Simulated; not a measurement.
AlB₂ (space group P6/mmm)

```yaml
crystal:
  lattice:
    - [2.99783, 0.00000, 0.00000]
    - [-1.49892, 2.59620, 0.00000]
    - [0.00000, 0.00000, 3.26357]
  atoms:
    - { symbol: Al, position: [0.00000, 0.00000, 0.00000] }
    - { symbol: B, position: [0.66667, 0.33333, 0.50000] }
    - { symbol: B, position: [0.33333, 0.66667, 0.50000] }
```

Equation-of-state scan: isotropic scaling of the cell above, V₀ being its volume. Symmetry pins the atoms to their sites.

Level of theory: PBEsol (plane waves to 420 eV, PAW, scalar-relativistic). k mesh 18×18×14 (Γ-centred), Fermi-Dirac smearing 0.05 eV. Energies are smeared free energies. Stress and pressure are positive under compression. With the shape held, the modulus is that of even scaling; a crystal free to change shape is softer. AlB2 was relaxed with its symmetry unable to fall. The PAW data are the program's earlier set. The zero of ΔE is the relaxed starting cell. The last digit holds for this mesh only.

```json
[
 {"V (Å³/atom)": "7.959", "ΔE (meV/atom)": "20.6"},
 {"V (Å³/atom)": "8.086", "ΔE (meV/atom)": "11.3"},
 {"V (Å³/atom)": "8.213", "ΔE (meV/atom)": "withheld"},
 {"V (Å³/atom)": "8.340", "ΔE (meV/atom)": "1.2"},
 {"V (Å³/atom)": "8.467", "ΔE (meV/atom)": "0.0"},
 {"V (Å³/atom)": "8.594", "ΔE (meV/atom)": "1.1"},
 {"V (Å³/atom)": "8.721", "ΔE (meV/atom)": "4.4"},
 {"V (Å³/atom)": "8.848", "ΔE (meV/atom)": "9.8"},
 {"V (Å³/atom)": "8.975", "ΔE (meV/atom)": "17.0"}
]
```

### Question
Fit a third-order Birch-Murnaghan form (E₀, V₀, B₀, B₀′ free) to the given rows and predict ΔE at V = 8.213.

### Answer
Least squares on the 8 given rows: ΔE = E₀ + (9V₀B₀/16)·y²·[2 + (B₀′ − 4)y], y = (V₀/V)^(2/3) − 1, with V₀ = 8.468 Å³/atom, B₀ = 196.5 GPa (160.2 GPa = 1 eV/Å³; the term in eV is multiplied by 1000), B₀′ = 3.64, E₀ = -0.02 meV/atom; root-mean-square residual 0.02 meV/atom. At 8.213 the fit gives 4.9 meV/atom; the calculation gives 4.9 meV/atom, the same to the digits shown. For the pressure the fit gives 6.4 GPa against the computed 6.3 GPa.

(A scan under strain: stresses follow from slopes of the energy per volume, elastic moduli from its curvatures.)
